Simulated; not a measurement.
Input:

TiPt:
```xyz
2
Lattice="3.1805 0.0000 0.0000 0.0000 3.1805 0.0000 0.0000 0.0000 3.1805" Properties=species:S:1:pos:R:3 pbc="T T T"
Pt     0.0000     0.0000     0.0000
Ti     1.5902     1.5902     1.5902
```

This is the PBE-relaxed structure.

### Question
All from DFT-PBE with PAW potentials, unless another level is named. Predict the formation energy from the elements (no fitted shifts).

### Answer
-0.78 eV/atom.

### Question
Predict the density of states at the Fermi level.

### Answer
1.4 states/eV per atom (mean over ±0.08 eV).

Space group Pm-3m (CsCl type). The workflow started from an entry of the Crystallography Open Database (COD). Its standing as an ambient phase is unchecked. The PBE relaxation kept the symmetry of its start; whether a distortion lowers the energy is not shown. No spin polarisation was allowed. The references are the lowest solids computed at this level, not always the standard phases. Scalar-relativistic: spin–orbit coupling is off unless named, which matters more the heavier the elements.

Potentials: the later of the program's two PAW sets.
